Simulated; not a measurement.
# Notes on MnCo

```
CELL_PARAMETERS angstrom
2.75283 0.00000 0.00000
0.00000 2.75283 0.00000
0.00000 0.00000 2.75283
ATOMIC_POSITIONS crystal
Co 0.00000 0.00000 0.00000
Mn 0.50000 0.50000 0.50000
```

The numbers come from plane-wave PAW DFT: PBE, non-collinear spin, 420 eV, 8×8×8 Γ-centred k points, methfessel-paxton occupations (width 0.1886 eV). Nothing was relaxed.

Magnetic state (reached from a saved solution, and it need not be the lowest): Co1 along (0.03, 1.00, 0.00), Mn2 along (0.03, 1.00, 0.00).

(1) What happens at the Fermi level?

(2) What is the formation energy?

(3) Give the Bader charges.

(4) How large are the moments?

(5) What does the stress say?

(6) Describe some of the short contacts.

Origin: a known structure type with other elements, at an estimated volume, so it need not be a known compound. Caveats: atoms or cell far from equilibrium; wide smearing.

Cost: 24 s on 2 threads of Intel(R) Xeon(R) Platinum 8375C CPU @ 2.90GHz (Ice Lake) (shared host), peak memory 0.42 GiB (start from a saved density). The time holds forces, stress, Bader, DOS, bands, ELF.

Results:

(1) It is a metal, with about 1.8 states/eV a cell as the mean within 0.25 eV of the Fermi level, mostly Mn d (60 %) and Co d (32 %).

(2) 0.09 eV an atom against the elements' usual phases (free molecules for gases, crystals otherwise, with no correction for O₂ or N₂), so at this geometry it isn't bound against them. Relaxing would lower it.

(3) Bader charges in e: Mn +0.39, Co -0.39. In the mean Mn gives up most and Co takes most.

(4) Co1 1.26, Mn2 2.67 μB of spin moment in Bader basins; net size 3.93 μB a cell.

(5) The pressure is 27.3 GPa (compression positive), so with the atoms held at these fractions the cell would first expand.

(6) Co–Mn at 2.38 Å: least valence density 0.40 e/Å³ and ELF 0.25 there. Co–Co at 2.75 Å: least valence density 0.30 e/Å³ and ELF 0.37 there. Mn–Mn at 2.75 Å: least valence density 0.28 e/Å³ and ELF 0.28 there. Both are smooth PAW fields, read partly inside the augmentation spheres.
